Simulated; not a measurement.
BaHfO₃:
Space group Pm-3m (No. 221); a = b = c = 4.121 Å, α = β = γ = 90.00°

```json
[
 {"atom": "Ba", "site": "1a", "symmetry": "m-3m", "x": "0.0000", "y": "0.0000", "z": "0.0000"},
 {"atom": "Hf", "site": "1b", "symmetry": "m-3m", "x": "0.5000", "y": "0.5000", "z": "0.5000"},
 {"atom": "O", "site": "3c", "symmetry": "4/mm.m", "x": "0.0000", "y": "0.5000", "z": "0.5000"}
]
```

Relaxed with LDA.

Question: Decompose the optical modes at the zone centre into irreducible representations, and say which are infrared and Raman allowed.

Answer: Point group m-3m: Γ_opt = 3T1u + T2u. Infrared: T1u. Raman: none.

Question: Assign frequencies (DFPT, DFT-LDA with PAW potentials; without the LO–TO term).

Answer: T1u 104, T1u 185, T2u 191, T1u 545 cm⁻¹.

The cell was relaxed with LDA under the symmetry of its start; phonons on a q-mesh show weakly imaginary modes. The run is not spin-polarised. Scalar-relativistic: spin–orbit coupling is off unless named, which matters more the heavier the elements.

Potentials: the later of the program's two PAW sets.
